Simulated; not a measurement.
Here is the system:

MgIn2O4:
Space group Fd-3m, origin choice 1 (No. 227); a = b = c = 8.9508 Å, α = β = γ = 90.00°

| atom | site | symmetry | x | y | z |
|---|---|---|---|---|---|
| In | 16c | .-3m | 0.1250 | 0.1250 | 0.1250 |
| Mg | 8b | -43m | 0.5000 | 0.5000 | 0.5000 |
| O | 32e | .3m | 0.3689 | 0.3689 | 0.3689 |
(The calculation used a cell of 14 atoms; values per cell refer to that cell.)

This is the PBEsol-relaxed structure.

**Question.** All from DFT-PBEsol with PAW potentials, unless another level is named. Predict the electronic dielectric constant ε∞ (DFPT).

**Answer.** 4.06.

**Question.** Next, the Born charges (a third of the trace)?

**Answer.** In +2.97, Mg +2.21, O -2.04 e.

**Question.** And the static dielectric constant ε0 (ions relaxed, cell fixed)?

**Answer.** 9.58.

A made-up cell: these elements were put on the sites of a structure type; the Crystallography Open Database copy checked does not list it. Whether it is the stable phase at ambient conditions was not checked. The cell was relaxed with PBEsol under the symmetry of its start; whether a distortion lowers the energy is not shown. Scalar-relativistic: spin–orbit coupling is off unless named, which matters more the heavier the elements.

Potentials: the earlier of the program's two PAW sets. The files were generated under PBE; for other functionals the program regenerates the frozen cores, and for LDA and PBEsol the local potential too.
